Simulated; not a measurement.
This cell of PtS (space group P4_2/mmc) is off equilibrium:

```
PtS
1.0
    6.89175     0.00000     0.00000
    0.00000     3.44587     0.00000
    0.00000     0.00000     6.04660
Pt S
4 4
Direct
  0.25000   0.00000   0.50000
  0.75000   0.00000   0.50000
  0.02612   0.50000   0.00000
  0.47388   0.50000   0.00000
  0.00516   0.00000   0.75000
  0.49484   0.00000   0.75000
  0.00516   0.00000   0.25000
  0.49484   0.00000   0.25000
```

The numbers are results of LDA (plane waves to 420 eV, PAW, scalar-relativistic), not measurements. k mesh 5×10×6 (Γ-centred), Fermi-Dirac smearing 0.05 eV. Stress and pressure are positive under compression. PtS is run without spin polarisation. PtS was relaxed with its symmetry unable to fall. Spin-orbit coupling is left out, though Pt is heavy.

### Question
What forces act on the atoms (eV/Å, Cartesian)?

### Answer
| atom | Fx | Fy | Fz |
|---|---|---|---|
| Pt1 | 0.000 | 0.000 | 0.000 |
| Pt2 | 0.000 | 0.000 | 0.000 |
| Pt3 | -0.917 | 0.000 | 0.000 |
| Pt4 | 0.917 | 0.000 | 0.000 |
| S5 | -0.030 | 0.000 | 0.066 |
| S6 | 0.030 | 0.000 | 0.066 |
| S7 | -0.030 | 0.000 | -0.066 |
| S8 | 0.030 | 0.000 | -0.066 |

### Question
What is the stress tensor (GPa)?

### Answer
```
   0.20     0.00     0.00
   0.00    -0.01     0.00
   0.00     0.00     0.43
```
The pressure, a third of the trace, is 0.21 GPa.

(For displaced atoms, the force is minus the slope of the energy, and its curvature is a force constant, which sets phonon frequencies.)
